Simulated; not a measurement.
A: CrO₂ (rutile), a = b = 4.445 Å, c = 2.921 Å, α = β = γ = 90.00°
B: La$_{2}$O$_{3}$ (A-La2O3 type, space group P-3m1), a = 3.9403 Å, b = 3.9403 Å, c = 6.1880 Å, α = 90.00°, β = 90.00°, γ = 120.00°
C: CdSiP2 (chalcopyrite), a = b = 5.724 Å, c = 10.582 Å, α = β = γ = 90.00°
D: BN (wurtzite), a = 2.5545 Å, b = 2.5545 Å, c = 4.2246 Å, α = 90.00°, β = 90.00°, γ = 120.00°
E: Zr (hcp, Mg type), a = b = 3.2313 Å, c = 5.1732 Å, α = β = 90.00°, γ = 120.00°

Scan: energy against volume (even scaling of the relaxed cell, symmetry kept). One method and one kind of scan serve all of them; meshes and ranges differ. All were relaxed with their symmetry unable to fall. CrO2 is run spin-polarised and with no Hubbard U. La2O3 is run without spin polarisation. Relaxed CdSiP2 has the space group of a phase filed in the COD or a table of measured cells, and wasn't matched to it further. Relaxed CrO2 ends ferromagnetic. Zr is run without spin polarisation. Other magnetic orders were not checked, so this need not be the ground state. (This holds for the magnetic or f-shell members.)

**Question.** Order them by bulk modulus at fixed cell shape (fitted) (lowest first) at the level PBE (plane waves to 420 eV, PAW, scalar-relativistic).

**Answer.** C (74.6 GPa), E (93.8 GPa), B (118 GPa), A (234 GPa), D (371 GPa)

(A scan under strain: stresses follow from slopes of the energy per volume, elastic moduli from its curvatures.)
